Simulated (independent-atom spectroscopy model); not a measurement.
# X-ray reflectivity of TiSi₂ / SiO₂

Model calculation of the specular X-ray reflectivity by Parratt recursion with Névot-Croce roughness and Henke factors; no beam divergence or background; θ is the grazing angle of incidence, not 2θ. Photon energy 10000 eV; layers from the top.

```tsv
layer	density (g/cm³)	thickness (nm)	roughness of its top (nm)
TiSi₂	3.97	2.05	0.27
SiO₂	2.2	substrate	0.25
```

(θ (°), log₁₀ R): (0.100, -0.01), (0.150, -0.03), (0.200, -0.84), (0.250, -1.35), (0.300, -1.67), (0.350, -1.90), (0.400, -2.09), (0.450, -2.25), (0.500, -2.39), (0.550, -2.52), (0.600, -2.64), (0.650, -2.76), (0.700, -2.87), (0.750, -2.98), (0.800, -3.09), (0.850, -3.20), (0.900, -3.31), (0.950, -3.42), (1.000, -3.53), (1.050, -3.64), (1.100, -3.75), (1.150, -3.87), (1.200, -3.99), (1.250, -4.12), (1.300, -4.25), (1.350, -4.39), (1.400, -4.54), (1.450, -4.69), (1.500, -4.84), (1.550, -5.00), (1.600, -5.17), (1.650, -5.32), (1.700, -5.45), (1.750, -5.55), (1.800, -5.60), (1.850, -5.61), (1.900, -5.60), (1.950, -5.58), (2.000, -5.55), (2.050, -5.53), (2.100, -5.51), (2.150, -5.50), (2.200, -5.50), (2.250, -5.51), (2.300, -5.52), (2.350, -5.54), (2.400, -5.57), (2.450, -5.60), (2.500, -5.64), (2.550, -5.69)

The reflectivity stays below one half from 0.2° on. Away from its ends the grid shows 1 minimum deeper than 0.02 in log₁₀ R, and log₁₀ R is -5.7 at 2.55°.
